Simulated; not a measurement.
SiSe₂ (SiS2 type, space group Ibam)

```
SiSe2
1.0
   -3.12043     4.99928     2.93889
    3.12043    -4.99928     2.93889
    3.12043     4.99928    -2.93889
Se Si
4 2
Cartesian
  1.85398   3.79343   2.93889
  1.26645  -1.20585   2.93889
  1.85398   6.20513   0.00000
  1.26645   1.20585   0.00000
  0.00000   0.00000   4.40833
  0.00000   0.00000   1.46944
```

The slice is a (-1 1 0) plane (indices of the conventional cell) through the point (0.250, 0.250, 0.000) (fractional), spanned by u = [110] and v = [112] in vectors of this cell: u (5.88 Å) and v (11.79 Å, at 90° to u). It covers one period; positions are fractions (u, v).

Calculation: r2SCAN (plane waves to 500 eV, PAW, scalar-relativistic). k mesh 8×8×8. Near the nuclei the fields are pseudised (PAW); where an atom keeps semicore shells as valence, they peak there. SiSe2 was relaxed with its symmetry unable to fall. The relaxed volume of SiSe2 is well above the measured one; the method has no dispersion term.

Question: Predict the map of the electron localisation function (ELF) on the slice.

Answer: 
```
|x242242x785587|
|74322347997799|
|62111126887788|
|4000000478xx87|
|20000002799997|
|00033000699996|
|01799710179971|
|06999960003300|
|27999972000000|
|478xx874000000|
|68877886211112|
|79977997432234|
|x785587x242242|
|xx4334xxx4334x|
|x785587x242242|
|79977997432234|
|68877886211112|
|478xx874000000|
|27999972000000|
|06999960003300|
|01799710179971|
|00033000699996|
|20000002799997|
|4000000478xx87|
|62111126887788|
|74322347997799|
|x242242x785587|
|xx4334xxx4334x|
```
Scale: ten equal steps from 0.01 (start of '0') to 0.88 (end of '9'), in the order '0123456789'. Values: electron localisation function (ELF). The map has 14 points along u (one character each, u = 0 at the left) and 28 along v (v = 0 in the bottom row). Points within 0.5 Å of a nucleus are blanked (x), as the pseudised field means little there.
